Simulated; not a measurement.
A run. Input:

Input:
```yaml
crystal:
  lattice:
    - [0.0, 1.7402223743, 1.7402223743]
    - [1.7402223743, 0.0, 1.7402223743]
    - [1.7402223743, 1.7402223743, 0.0]
  atoms:
    - { symbol: Ni, position: [0.0, 0.0, 0.0], spin: 0.8 }
kpoints:
  mp_grid: { grid: [20, 20, 20] }
  band_path:
    path:
      - [[0.0, 0.0, 0.0], [0.5, 0.0, 0.5], [0.625, 0.25, 0.625]]  # Γ-X-U
      - [[0.375, 0.375, 0.75], [0.0, 0.0, 0.0], [0.5, 0.5, 0.5], [0.5, 0.25, 0.75], [0.5, 0.0, 0.5]]  # K-Γ-L-W-X
    npoints: 18
hamiltonian:
  xc: r2scan
  pseudopotentials: { paw: { folder: ./paw }, kind: paw }
magnetization: { spin_polarized: true }
scf:
  n_extra_bands: 9
  convergence: { dr2_threshold: 0.0000000001 }
  occupations: { method: gaussian, width: 0.1 }
checkpoint: { write: metal.run }
output:
  forces: true
  stress: true
  eigenvalues: true
  cutoff_correction: 700 eV
  dos:
    e_range: [-15.0, 12.0]
    de: 0.05
    nscf_kmesh: { grid: [31, 31, 31] }
    projected: { site_lists: { cell: [Ni] } }
```

Output (shortened):

```
Pseudopotential: Ni, paw, valence charge 18
Functional definition: r2SCAN
Crystal: 1 atoms, lattice volume = 10.540 Å³
Basis set: ecut = 500 eV, 283 PW (Γ), exchange–correlation on 72×72×72 points (64 copies of the dense FFT grid, shifted against one another)
Bands: 18, of which v1, the nominal top of the filled ones, is band 9 counted from 1 (8 counted from 0)
Symmetry: 48 space group operations
Space group: Fm-3m (ITA 225), of the structure as read, at distance tolerance 2.2e-5 Å
k-points: 256 of 8000
Starting moments: Σ|m| = 0.8 μB on 1 of 1 site
iter 1 solved again at ethr=2.64e-3 eV; its pass at ethr=3.10e-3 eV (dr2=4.74e-1 eV) is discarded
SCF iter   1: F=—  HF=-5844.492883 eV  |F-HF|=—  |Δ(HF+E_count)|=         —  Δρ=7.35e-2 (↑9.74e-3 ↓7.35e-2)  dr2=3.28e-1  dr2_τ=6.21e-3  dr2_m=1.43e-1  M=0.849 μB ∫|m|=0.920 μB  β_m=1.00  ethr=2.64e-3  ⟨swp⟩=3.1  Hψ=64197  notcnv=0
Mixer restart at iter 1: flushing history
preconditioner: auto → none
SCF iter   2: F=—  HF=-5844.462190 eV  |F-HF|=—  |Δ(HF+E_count)|=   3.07e-2  Δρ=2.23e-2 (↑2.00e-2 ↓2.23e-2)  dr2=7.41e-2  dr2_τ=9.01e-4  dr2_m=1.03e-3  M=0.803 μB ∫|m|=0.932 μB  β_m=1.00  ethr=1.82e-3  ⟨swp⟩=3.8  Hψ=22032  notcnv=0  defer=284  κ⁻¹=1.0e0(r=1)
SCF iter   3: F=—  HF=-5844.756194 eV  |F-HF|=—  |Δ(HF+E_count)|=         —  Δρ=1.41e-2 (↑1.41e-2 ↓8.19e-3)  dr2=9.76e-3  dr2_τ=1.73e-4  dr2_m=4.63e-3  M=0.829 μB ∫|m|=0.979 μB  β_m=1.00  ethr=4.12e-4  ⟨swp⟩=2.6  Hψ=16629  notcnv=0  defer=1698
Mixer restart at iter 3: flushing history
SCF iter   4: F=—  HF=-5844.964309 eV  |F-HF|=—  |Δ(HF+E_count)|=   2.08e-1  Δρ=1.03e-2 (↑6.98e-3 ↓1.03e-2)  dr2=1.16e-2  dr2_τ=1.31e-4  dr2_m=3.41e-4  M=0.812 μB ∫|m|=0.975 μB  β_m=1.00  ethr=5.42e-5  ⟨swp⟩=2.6  Hψ=16389  notcnv=0  defer=1711  κ⁻¹=1.0e0(r=1)
SCF iter   5: F=—  HF=-5845.059468 eV  |F-HF|=—  |Δ(HF+E_count)|=   9.52e-2  Δρ=9.31e-3 (↑5.73e-3 ↓9.31e-3)  dr2=9.45e-3  dr2_τ=1.17e-4  dr2_m=3.69e-4  M=0.803 μB ∫|m|=0.969 μB  β_m=1.00  ethr=5.42e-5  ⟨swp⟩=2.4  Hψ=12606  notcnv=0  defer=1711  κ⁻¹=2.3e-2(r=2)…
SCF iter   6: F=—  HF=-5845.291806 eV  |F-HF|=—  |Δ(HF+E_count)|=   2.32e-1  Δρ=2.93e-3 (↑2.93e-3 ↓2.58e-3)  dr2=2.33e-3  dr2_τ=1.12e-5  dr2_m=9.28e-5  M=0.758 μB ∫|m|=0.929 μB  β_m=1.00  ethr=5.25e-5  ⟨swp⟩=2.9  Hψ=18297  notcnv=0  defer=1712  κ⁻¹=1.4e-3(r=3)…
SCF iter   7: F=—  HF=-5845.288661 eV  |F-HF|=—  |Δ(HF+E_count)|=   3.15e-3  Δρ=2.30e-3 (↑1.79e-3 ↓2.30e-3)  dr2=1.01e-3  dr2_τ=8.38e-6  dr2_m=4.17e-5  M=0.752 μB ∫|m|=0.921 μB  β_m=1.00  ethr=1.29e-5  ⟨swp⟩=1.1  Hψ=12755  notcnv=0  defer=1712  κ⁻¹=1.2e-3(r=4)…
SCF iter   8: F=—  HF=-5845.292350 eV  |F-HF|=—  |Δ(HF+E_count)|=   3.69e-3  Δρ=1.15e-3 (↑4.17e-4 ↓1.15e-3)  dr2=6.36e-5  dr2_τ=1.30e-6  dr2_m=4.63e-5  M=0.757 μB ∫|m|=0.919 μB  β_m=1.00  ethr=5.60e-6  ⟨swp⟩=2.0  Hψ=16334  notcnv=0  defer=1715  κ⁻¹=3.2e-4(r=5)…
SCF iter  20: F=-5845.293509 eV  HF=-5845.293509 eV  |F-HF|=8.19e-12  |Δ(HF+E_count)|=  1.00e-11  Δρ=3.22e-7 (↑1.14e-7 ↓3.22e-7)  dr2=1.11e-11  dr2_τ=1.25e-14  dr2_m=1.18e-12  M=0.752 μB ∫|m|=0.914 μB  ethr=1.00e-12  ⟨swp⟩=7.5  Hψ=39840  notcnv=0
SCF 1 converged in 20 iterations: F = -5845.293509 eV  dr2 = 1.11e-11
Stability not checked (another_mixer)
NSCF: frozen V_eff on 110 k-points
NSCF: frozen V_eff on 816 k-points
SCF converged after 20 iterations
Magnetization: 0.7516 μB (9.3758 up, 8.6242 down)
Absolute magnetization: 0.9161 μB (∫|ρ↑−ρ↓|, with the PAW one-centre terms)
Spin contamination: 0.0199 ħ² per cell (⟨S²⟩ above its minimum at these occupations)
Per-site moments (μB) at R_I (Å): [(0.8172338490988772, 1.0151815093530696)]
Free energy (F): -5845.293509 eV
Harris-Foulkes:  -5845.293509 eV  (|F-HF|=8.19e-12)
Internal energy: -5845.287077 eV  (E = F + TS)
E sigma→0 (E₀):  -5845.290293 eV
Entropy (-TS):   -0.006432 eV (-6.432 meV/atom)
Estimated correction to a cutoff of 700 eV: -0.001853 eV
Fermi energy:    18.619457 eV
--- Per-component energies (eV) ---
  E_band       = -303.021083
  E_kinetic    = 339.436658
  E_local      = -2689.640244  (includes V_loc(G=0)·N_el)
  E_nonlocal   = -113.526860
  E_hartree    = 1470.255591
  E_xc         = -109.055626
  E_vxc        = -160.836856  (∫ρ·V_xc dr)
  E_paw        = -1669.486868  (= ΣΔE_a)
  E_vpaw       = -629.802191  (= ΣTr[D̂ρ^β])
  E_aug_tail   = 0.000521  (compensation charges beyond the density's cutoff)
  E_vtau       = 10.836967  (kinetic-family band-sum trace: ∫τ·v_τ [+ j·A + Jᵃ·Aᵃ] dr)
  E_ewald      = -3072.970180
  E_core_change = -0.300067  (= ΣΔE_core)
  E_smearing   = -0.006432  (= −TS)
  E_closure    = 0.000000  (closes the sum)
  Σ components = -5845.293509   (vs F -5845.293509, Δ=0.00e0)
  [band-id]    e_kinetic+e_local+e_nonlocal+2·e_hartree+e_vxc+e_vpaw+e_augmentation_tail+e_vtau = -303.020823   (vs E_band -303.021083, Δ=2.59e-4)
--- Forces (eV/Å), atoms counted from 1 ---
  atom   1  Ni     0.00000000     0.00000000     0.00000000
  max |Σ_I F_I| component: 0.0 eV/Å
--- Stress (GPa, compression-positive) ---
       -0.003157       0.000000       0.000000
        0.000000      -0.003157       0.000000
        0.000000       0.000000      -0.003157
  P = ⅓ Tr σ = -0.0032 GPa (-0.032 kbar)
--- Band table (eV; the first three rows and the last of 512) ---
  k-point 0 ↑: bands = ["-89.2554", "-47.9931", "-47.9931", "-47.9931", "8.8477", "15.5204", "15.5204", "15.5204", "16.8860", "16.8860", "43.1410", "47.5660", "47.5660", "47.5660", "50.1119", "50.1119", "50.1119", "53.6165"]
  k-point 1 ↑: bands = ["-89.2545", "-47.9992", "-47.9940", "-47.9940", "8.9519", "15.4940", "15.5440", "15.5440", "16.8759", "16.8759", "42.8421", "46.0613", "47.2664", "47.2664", "50.5276", "50.5276", "51.1317", "54.4385"]
  k-point 2 ↑: bands = ["-89.2518", "-48.0171", "-47.9965", "-47.9965", "9.2605", "15.4211", "15.6081", "15.6081", "16.8517", "16.8517", "41.4147", "44.6647", "46.6831", "46.6831", "51.3986", "51.3986", "51.5573", "56.9878"]
  k-point 255 ↓: bands = ["-87.8296", "-46.8121", "-46.8121", "-46.7373", "14.6985", "15.9340", "15.9340", "17.5707", "19.2112", "26.8113", "26.8113", "29.0944", "30.6217", "50.3436", "50.3436", "53.1793", "58.3978", "70.4864"]
```

Cost: around 50 core-seconds (rough) on shared cores.

The cell was relaxed with r²SCAN under the symmetry of its start. Spin order of the final state: ferromagnetic, chosen from 3 collinear starts compared on coarse meshes (ties went to the first, and starts can fall back to one state), not a proven ground state. Textbook magnetic order: ferromagnetic. Other orbital occupations within this spin state were not tried. For itinerant 3d metals, meta-GGAs of the SCAN family and hybrids are commonly reported to give too large moments.

Potentials: the earlier of the program's two PAW sets. The files were generated under PBE; for other functionals the program regenerates the frozen cores, and for LDA and PBEsol the local potential too.

The program is a plane-wave DFT code.
